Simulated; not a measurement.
The elements of this relaxed trial crystal are hidden behind letters.

```
lattice vectors (Å)
  -3.6890    3.6890    3.0209
   3.6890   -3.6890    3.0209
   3.6890    3.6890   -3.0209
fractional positions
X 0.2523 0.2389 0.4912
X 0.7477 0.7611 0.5088
X 0.2389 0.7477 0.9867
X 0.7611 0.2523 0.0133
X 0.0000 0.0000 0.0000
Z 0.7500 0.2500 0.5000
Z 0.2500 0.7500 0.5000
```

All numbers below come from DFT PBE, scalar-relativistic, plane waves, PAW. Cutoff 420 eV, Γ-centred 8×8×8 mesh (7-atom cell), Gaussian smearing of 0.10 eV, no spin polarisation.

| Property | Result |
| --- | --- |
| Space group | I4/m (No. 87) |
| Conventional cell | a = 7.378 Å, c = 6.042 Å |
| Volume per atom | 23.49 Å³ |
| Density | 4.38 g/cm³ |
| Formation energy | +0.23 eV/atom |
| Gap on the 8×8×8 mesh of the 7-atom cell | 0 eV (a metal) |

Energies are uncorrected and count from the elements' standard states at the same level.

Problem. X is a p-block element of period 4 and Z is a p-block element of period 3. Which elements are they?

Solution. X = Ge, Z = Cl, so the formula is Ge5Cl2. Density times volume gives a mean mass of 4.38 × 23.49/1.6605 = 62.0 u per atom, and this set has 62.0 u. Among the elements that the hints allow, noble gases aside, only these give it. Ge on a site of symmetry m is surrounded by 1 Ge at 2.56 Å, 4 Cl at 2.95–3.08 Å and 2 Ge at 3.03 Å; around Ge on a site of symmetry 4/m lie 4 Ge at 2.56 Å; Cl is surrounded by 8 Ge at 2.95–3.08 Å and 2 Cl at 3.02 Å.

Symmetry constrained the relaxation, so the result can be a saddle point.

Wall-clock times with 7 atoms in the input, where recorded: PBE single point, 3.5 s; PBE cell relaxation (2 runs), 32 to 75 s each. They ran on one thread of Intel Xeon Platinum 8581C (Emerald Rapids). Launch command: `dft run input.yaml --threads 1 --pin off --max-ram 2560MiB --backend cpu --events-out ev --progress --plain --runs-dir out`. The times give a sense of scale, and aren't a controlled comparison. The hosts were shared with other jobs. The program was a development build.
